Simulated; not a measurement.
AlBO3:
```xyz
10
Lattice="2.2377 1.2919 4.5791 -2.2377 1.2919 4.5791 0.0000 -2.5838 4.5791" Properties=species:S:1:pos:R:3 pbc="T T T"
Al     0.0000     0.0000     6.8687
Al     0.0000     0.0000     0.0000
B      0.0000     0.0000    10.3030
B      0.0000     0.0000     3.4343
O      0.6908     1.3872     5.7239
O     -0.6908    -1.3872     8.0134
O     -1.5468    -0.0953     5.7239
O      1.5468     0.0953     8.0134
O      0.8560    -1.2919     5.7239
O     -0.8560     1.2919     8.0134
```

Relaxed with PBEsol. Special points in fractions of this cell's reciprocal vectors: Γ (0.000, 0.000, 0.000); T (0.500, 0.500, 0.500); H2 (0.780, 0.220, 0.500); H0 (0.500, -0.220, 0.220); L (0.500, 0.000, 0.000); S0 (0.360, -0.360, 0.000); S2 (0.640, 0.000, 0.360); F (0.500, 0.000, 0.500).

**Question.** List the band energies nearest the valence-band maximum at these points for PBEsol in a plane-wave PAW code.

**Answer.** In eV from the valence-band maximum; about four levels below and three above (degenerate sets whole), none deeper than 8.9 eV; points with the same levels are listed once.

| k | below | above |
|---|---|---|
| Γ | -1.11 -1.11 -0.84 0.00 0.00 | 6.05 6.35 8.49 |
| T | -0.66 -0.66 -0.66 -0.66 | 6.38 6.38 9.07 9.07 |
| H2 | -1.05 -1.05 -0.47 -0.47 | 7.13 7.13 9.47 9.47 |
| L | -1.41 -1.41 -0.29 -0.29 | 6.79 6.79 9.42 9.42 |
| S0 | -1.10 -1.03 -0.51 -0.29 | 7.09 7.17 9.15 |
| F | -1.13 -0.98 -0.80 -0.50 | 6.75 7.86 9.55 |

Space group R-3c. The first step of the workflow began from a Materials Project structure, measured or hypothetical; the Crystallography Open Database files this formula in space group No. 167, but the cells were not matched. Its standing as an ambient phase is unchecked. The cell was relaxed with PBEsol under the symmetry of its start; phonons on a q-mesh show no instability.

Potentials: the later of the program's two PAW sets.
